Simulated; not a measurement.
An unnamed-code run. Input:

Unnamed-code input:
```yaml
crystal:
  lattice:
    - [2.8851005372, 0.0, 0.0]
    - [-1.4425502686, 2.4985703577, 0.0]
    - [0.0, 0.0, 12.869]
  atoms:
    - { symbol: Al, position: [0.6666666667, 0.3333333333, 0.25] }
    - { symbol: Al, position: [0.3333333333, 0.6666666667, 0.75] }
    - { symbol: Ru, position: [0.3333333333, 0.6666666667, 0.41494] }
    - { symbol: Ru, position: [0.6666666667, 0.3333333333, 0.58506] }
    - { symbol: Ru, position: [0.6666666667, 0.3333333333, 0.91494] }
    - { symbol: Ru, position: [0.3333333333, 0.6666666667, 0.08506] }
    - { symbol: C, position: [0.0, 0.0, 0.5] }
    - { symbol: C, position: [0.0, 0.0, 0.0] }
kpoints:
  mp_grid: { grid: [9, 9, 2] }
hamiltonian:
  xc: r2scan
  pseudopotentials: { paw: { folder: ./paw }, kind: paw }
scf:
  occupations: { method: gaussian, width: 0.05 }
relax:
  f_tol: 0.02
  max_steps: 150
  cell: {}
output: { eigenvalues: true }
```

Output (shortened):

```
Relaxation: its limit of steps is 150 (relax.max_steps)
Pseudopotentials: kind: paw
Pseudopotential: Al, paw, valence charge 3
Pseudopotential: Ru, paw, valence charge 16
Pseudopotential: C, paw, valence charge 4
Functional definition: r2SCAN
Crystal: 8 atoms, lattice volume = 92.768 Å³
Basis set: ecut = 500 eV, 2339 PW (Γ), exchange–correlation on 96×96×384 points (64 copies of the dense FFT grid, shifted against one another)
Bands: 47, of which v1, the nominal top of the filled ones, is band 39 counted from 1 (38 counted from 0)
Symmetry: 24 space group operations
Space group: P63/mmc (ITA 194), of the structure as read, at distance tolerance 4.5e-5 Å
k-points: 24 of 162
PAW frozen core: Al, regenerated for the run's functional
PAW frozen core: Ru, regenerated for the run's functional
PAW frozen core: C, regenerated for the run's functional
Initial density: superposition of atomic densities (chi_scale 0.1, normalization cell, long waves kept (reshape's long-wave potential 0.16 eV rms))
Initial wavefunctions: pseudopotential atomic-orbital guess
Eigensolver: davidson
Functional: x = r2scan, c = r2scan; τ floored in thin density (d = 2e-4 eV/Å³)
all-band conjugate gradients solve this SCF's bands
SCF 1 converged in 9 iterations: F = -25145.794036 eV  dr2 = 7.20e-8
relax step   1: F+E_penalty+E_count = -25145.79403604 eV  Δ(F+E_penalty+E_count) = +0.000e0 eV  max|allowed force component| = 3.099e0 eV/Å  Δτ_max = 0.0000 Å  P = +25.241 GPa  Ω = 92.768 Å³  (9 SCF iters, dr2 threshold 1.00e-7 eV, accepted)
density extrapolation: transplant  |δρ|_rms = 5.172e-2 e/Å³  SAD shift = 1.777e-1 e/Å³
Crystal: 8 atoms, lattice volume = 98.602 Å³
Basis set: ecut = 500 eV, 2519 PW (Γ), exchange–correlation on 96×96×384 points (64 copies of the dense FFT grid, shifted against one another)
Initial density: handed on by an earlier stage of this run
Initial wavefunctions: those handed on with the density
SCF 2 converged in 7 iterations: F = -25146.616492 eV  dr2 = 1.71e-7
relax step   2: F+E_penalty+E_count = -25146.61649193 eV  Δ(F+E_penalty+E_count) = -8.225e-1 eV  max|allowed force component| = 3.123e-1 eV/Å  Δτ_max = 0.0530 Å  P = +1.383 GPa  Ω = 98.602 Å³  energy of the carried Pulay correction = -2.049e-3 eV  (7 SCF …
density extrapolation: transplant  |δρ|_rms = 4.928e-2 e/Å³  SAD shift = 4.670e-2 e/Å³
Crystal: 8 atoms, lattice volume = 98.731 Å³
Basis set: ecut = 500 eV, 2579 PW (Γ), exchange–correlation on 96×96×384 points (64 copies of the dense FFT grid, shifted against one another)
SCF 3 converged in 7 iterations: F = -25146.680776 eV  dr2 = 8.27e-8
relax step   3: F+E_penalty+E_count = -25146.68077607 eV  Δ(F+E_penalty+E_count) = -6.428e-2 eV  max|allowed force component| = 3.848e-1 eV/Å  Δτ_max = 0.0138 Å  P = -0.624 GPa  Ω = 98.731 Å³  energy of the carried Pulay correction = -2.093e-3 eV  (7 SCF …
density extrapolation: transplant  |δρ|_rms = 4.951e-2 e/Å³  SAD shift = 1.953e-1 e/Å³
Crystal: 8 atoms, lattice volume = 96.846 Å³
Basis set: ecut = 500 eV, 2413 PW (Γ), exchange–correlation on 96×96×384 points (64 copies of the dense FFT grid, shifted against one another)
SCF 4 converged in 7 iterations: F = -25146.836377 eV  dr2 = 4.00e-7
relax step   4: F+E_penalty+E_count = -25146.83637719 eV  Δ(F+E_penalty+E_count) = -1.556e-1 eV  max|allowed force component| = 2.363e-1 eV/Å  Δτ_max = 0.0628 Å  P = -2.263 GPa  Ω = 96.846 Å³  energy of the carried Pulay correction = -1.445e-3 eV  (7 SCF …
density extrapolation: transplant  |δρ|_rms = 5.193e-2 e/Å³  SAD shift = 1.642e-1 e/Å³
Crystal: 8 atoms, lattice volume = 94.352 Å³
Basis set: ecut = 500 eV, 2379 PW (Γ), exchange–correlation on 96×96×384 points (64 copies of the dense FFT grid, shifted against one another)
SCF 5 converged in 7 iterations: F = -25146.705902 eV  dr2 = 1.65e-7
relax step   5: F+E_penalty+E_count = -25146.70590158 eV  Δ(F+E_penalty+E_count) = +1.305e-1 eV  max|allowed force component| = 7.193e-1 eV/Å  Δτ_max = 0.0515 Å  P = +0.561 GPa  Ω = 94.352 Å³  energy of the carried Pulay correction = -5.690e-4 eV  (7 SCF …
density extrapolation: transplant  |δρ|_rms = 5.374e-2 e/Å³  SAD shift = 1.268e-1 e/Å³
Crystal: 8 atoms, lattice volume = 95.857 Å³
Basis set: ecut = 500 eV, 2377 PW (Γ), exchange–correlation on 96×96×384 points (64 copies of the dense FFT grid, shifted against one another)
SCF 6 converged in 10 iterations: F = -25146.852506 eV  dr2 = 2.50e-11
relax step   6: F+E_penalty+E_count = -25146.85250644 eV  Δ(F+E_penalty+E_count) = -1.613e-2 eV  max|allowed force component| = 4.725e-2 eV/Å  Δτ_max = 0.0125 Å  P = -0.434 GPa  Ω = 95.857 Å³  energy of the carried Pulay correction = -1.101e-3 eV  (10 SCF iters, accepted)
density extrapolation: transplant  |δρ|_rms = 5.251e-2 e/Å³  SAD shift = 9.179e-3 e/Å³
Crystal: 8 atoms, lattice volume = 95.629 Å³
SCF 7 converged in 5 iterations: F = -25146.853211 eV  dr2 = 9.25e-8
relax step   7: F+E_penalty+E_count = -25146.85321107 eV  Δ(F+E_penalty+E_count) = -7.046e-4 eV  max|allowed force component| = 2.255e-5 eV/Å  Δτ_max = 0.0029 Å  P = +0.029 GPa  Ω = 95.629 Å³  energy of the carried Pulay correction = -1.020e-3 eV  (5 SCF …
Crystal: 8 atoms, lattice volume = 95.629 Å³
Basis set: ecut = 500 eV, 2377 PW (Γ), exchange–correlation on 96×96×400 points (64 copies of the dense FFT grid, shifted against one another)
Initial wavefunctions: pseudopotential atomic-orbital guess (no wavefunctions were taken with the density)
SCF 8 converged in 7 iterations: F = -25146.854240 eV  dr2 = 6.68e-11
relax step   8: F+E_penalty+E_count = -25146.85423969 eV  Δ(F+E_penalty+E_count) = -1.029e-3 eV  max|allowed force component| = 1.060e-4 eV/Å  Δτ_max = 0.0000 Å  P = +0.030 GPa  Ω = 95.629 Å³  stress off target by 3.93e-2 GPa  SCF on the basis re-selected at …
SCF converged after 7 iterations
Free energy (F): -25146.854240 eV
Harris-Foulkes:  -25146.854240 eV  (|F-HF|=7.28e-12)
Internal energy: -25146.850261 eV  (E = F + TS)
E sigma→0 (E₀):  -25146.852250 eV
Entropy (-TS):   -0.003978 eV (-0.497 meV/atom)
Fermi energy:    17.663003 eV
--- Per-component energies (eV) ---
  E_band       = -503.640560
  E_kinetic    = 2067.536846
  E_local      = -8465.530861  (includes V_loc(G=0)·N_el)
  E_nonlocal   = 1724.459240
  E_hartree    = 3224.534735
  E_xc         = -818.428510
  E_vxc        = -1150.958239  (∫ρ·V_xc dr)
  E_paw        = -15236.603655  (= ΣΔE_a)
  E_vpaw       = -1207.220693  (= ΣTr[D̂ρ^β])
  E_aug_tail   = 0.002239  (compensation charges beyond the density's cutoff)
  E_vtau       = 79.001106  (kinetic-family band-sum trace: ∫τ·v_τ [+ j·A + Jᵃ·Aᵃ] dr)
  E_ewald      = -7641.406721
  E_core_change = -1.413573  (= ΣΔE_core)
  E_smearing   = -0.003978  (= −TS)
  E_closure    =  0.000000  (closes the sum)
  Σ components = -25146.854240   (vs F -25146.854240, Δ=0.00e0)
--- Forces (eV/Å), atoms counted from 1 ---
  atom   1  Al     0.00000000     0.00000000     0.00000000
  atom   2  Al     0.00000000     0.00000000     0.00000000
  atom   3  Ru     0.00000000     0.00000000     0.00010602
  atom   4  Ru     0.00000000     0.00000000    -0.00010602
  atom   5  Ru     0.00000000     0.00000000     0.00010602
  atom   6  Ru     0.00000000     0.00000000    -0.00010602
  atom   7  C      0.00000000     0.00000000     0.00000000
  atom   8  C      0.00000000     0.00000000     0.00000000
  max |Σ_I F_I| component: 2.78e-17 eV/Å
--- Stress (GPa, compression-positive) ---
        0.039265       0.000000       0.000000
        0.000000       0.039265       0.000000
        0.000000       0.000000       0.011538
  P = ⅓ Tr σ = 0.0300 GPa (0.300 kbar)
  The stress holds the Pulay correction. Without it, at fixed plane waves, as pw.x and ABINIT print it: P = -0.0211 GPa
  The stress includes an estimate of the error left by incomplete SCF convergence (largest component 0.0001 GPa).
--- Band table (eV; the first three rows and the last of 24) ---
  k-point 0: bands = ["-57.4440", "-57.4439", "-57.4245", "-57.4244", "-26.7646", "-26.7604", "-26.5646", "-26.5603", "-26.4958", "-26.4958", "-26.4957", "-26.4957", "-26.4817", "-26.4817", "-26.4817", "-26.4817", "3.3101", "3.4049", "7.5083", "8.2422", …
  k-point 1: bands = ["-57.4440", "-57.4440", "-57.4245", "-57.4245", "-26.7625", "-26.7625", "-26.5624", "-26.5624", "-26.4957", "-26.4957", "-26.4957", "-26.4957", "-26.4817", "-26.4817", "-26.4817", "-26.4817", "3.3563", "3.3563", "7.8095", "7.8095", …
  k-point 2: bands = ["-57.4367", "-57.4366", "-57.4182", "-57.4181", "-26.7522", "-26.7484", "-26.5685", "-26.5657", "-26.5464", "-26.5449", "-26.5359", "-26.5356", "-26.5118", "-26.5117", "-26.4928", "-26.4928", "3.5101", "3.5880", "7.8232", "8.4056", …
  k-point 23: bands = ["-57.3684", "-57.3684", "-57.3684", "-57.3684", "-26.8629", "-26.8629", "-26.8263", "-26.8263", "-26.8259", "-26.8259", "-26.8076", "-26.8076", "-26.5625", "-26.5625", "-26.5601", "-26.5601", "5.1744", "5.1744", "10.7928", "10.7928", …
  band table: 47 of 47 bands, residual norms ≤ 1.0e-3 eV
--- Relaxed structure (7 steps of the walk, 6 accepted, 1 SCFs on fresh bases) ---
  F+E_penalty+E_count = -25146.85423969 eV   max|allowed force component| = 1.060e-4 eV/Å   (the final SCF, on the basis selected at the relaxed cell)
to start a new deck from the relaxed geometry:
  cell:  # Å, volume = 95.6286 Å³
    - [2.870062817754474, 0.0, 0.0]
    - [-1.435031408877237, 2.485547310632522, 0.0]
    - [0.0, 0.0, 13.405233959317048]
  atoms:
    - { symbol: Al, position: [0.6666666666666665, 0.3333333333333333, 0.25] }
    - { symbol: Al, position: [0.3333333333333333, 0.6666666666666666, 0.75] }
    - { symbol: Ru, position: [0.3333333333333333, 0.6666666666666666, 0.4036751575197285] }
    - { symbol: Ru, position: [0.6666666666666665, 0.3333333333333333, 0.5963248424802715] }
    - { symbol: Ru, position: [0.6666666666666665, 0.3333333333333333, 0.9036751575197287] }
    - { symbol: Ru, position: [0.3333333333333333, 0.6666666666666666, 0.09632484248027147] }
    - { symbol: C, position: [0.0, 0.0, 0.5] }
    - { symbol: C, position: [0.0, 0.0, 0.0] }
```

Cost: around 2.8 core-minutes (rough) on shared cores.

Space group P6_3/mmc. The start of the workflow was typed in or built on a structure type; neither database checked (COD, Materials Project) lists it. Its standing as an ambient phase is unchecked. Symmetry was held in the r²SCAN relaxation; whether a distortion lowers the energy is not shown. No spin polarisation was allowed. Spin–orbit coupling is left out wherever it is not named.

Potentials: the earlier of the program's two PAW sets. The files were generated under PBE; for other functionals the program regenerates the frozen cores, and for LDA and PBEsol the local potential too.

The unnamed code is a plane-wave DFT program.
